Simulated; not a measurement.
Relaxed-ion elastic tensor of AlB2 in space group P6/mmm (No. 191; Al on 1a, B on 2d) in GPa (Voigt order), the unnamed program at the LDA level (PAW); density 3.26 g/cm³, 8.25 Å³ per atom.

|  | 1 | 2 | 3 | 4 | 5 | 6 |
|---|---|---|---|---|---|---|
| 1 | 595 | 104 | 2.5 | 0.0 | 0.0 | 0.0 |
| 2 | 104 | 595 | 2.5 | 0.0 | 0.0 | 0.0 |
| 3 | 2.5 | 2.5 | 427 | 0.0 | 0.0 | 0.0 |
| 4 | 0.0 | 0.0 | 0.0 | 46.3 | 0.0 | 0.0 |
| 5 | 0.0 | 0.0 | 0.0 | 0.0 | 46.3 | 0.0 |
| 6 | 0.0 | 0.0 | 0.0 | 0.0 | 0.0 | 245 |

Task: Is the crystal mechanically stable?

Result: Yes: the smallest eigenvalue of C is 46.3 GPa.

Task: Work out the Voigt, Reuss and Hill averages.

Result: K_V = 204, K_R = 193, K_H = 199; G_V = 168, G_R = 90.2, G_H = 129 GPa.

Task: Give Young's modulus, Poisson's ratio, Pugh's ratio and the universal anisotropy index.

Result: E = 9KG/(3K + G) = 319 GPa; ν = 0.23; K/G = 1.54 (brittle by the Pugh limit of 1.75); A_U = 5G_V/G_R + K_V/K_R − 6 = 4.37.

Task: Estimate the sound speeds and the Debye temperature.

Result: v_l = √((K + 4G/3)/ρ) = 10700 m/s, v_t = √(G/ρ) = 6290 m/s, mean 6970 m/s; Θ = (h/k)(3n/4πV)^(1/3) v_m = 1030 K.

Task: How much does each axis shrink under pressure?

Result: Linear compressibilities β_i = Σ_j S_ij (j = 1 to 3): x 1.4, y 1.4, z 2.3 per TPa.

The cell was relaxed with LDA under the symmetry of its start; of distortions, only those at the zone centre were tested. As this level gives no gap, shear constants depend on the k-mesh and smearing (Fermi–Dirac, 0.1 eV here).

Potentials: the later of the program's two PAW sets.
